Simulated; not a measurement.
La₃Te₄ in space group I-43d (No. 220; Te on 16c, La on 12a) at seven volumes, the unnamed program at the LDA level (PAW), the cubic cell held fixed and the atoms relaxed at each. One row is withheld.

| V (Å³/atom) | P (GPa) |
|---|---|
| 27.421 | ? |
| 28.325 | 4.49 |
| 29.229 | 2.06 |
| 30.133 | 0.00 |
| 31.037 | -1.73 |
| 31.941 | -3.20 |
| 32.845 | -4.45 |

Q: Fit the shown pressures and predict the withheld one.

A: P = (3/2)B₀(x^(7/2) − x^(5/2))[1 + (3/4)(B′ − 4)(x − 1)] with x = (V₀/V)^(2/3). Least squares on the six rows gives V₀ = 30.135 Å³/atom, B₀ = 62.9 GPa, B′ = 4.58. At V = 27.421, x = 1.0649 and P = 7.37 GPa. The run itself gave 7.35 GPa.

The workflow started from an entry of the Crystallography Open Database (COD). Whether it is the stable phase at ambient conditions was not checked. The cell was relaxed with LDA under the symmetry of its start; whether a distortion lowers the energy is not shown. Scalar-relativistic: spin–orbit coupling is off unless named, which matters more the heavier the elements.

Potentials: the later of the program's two PAW sets.
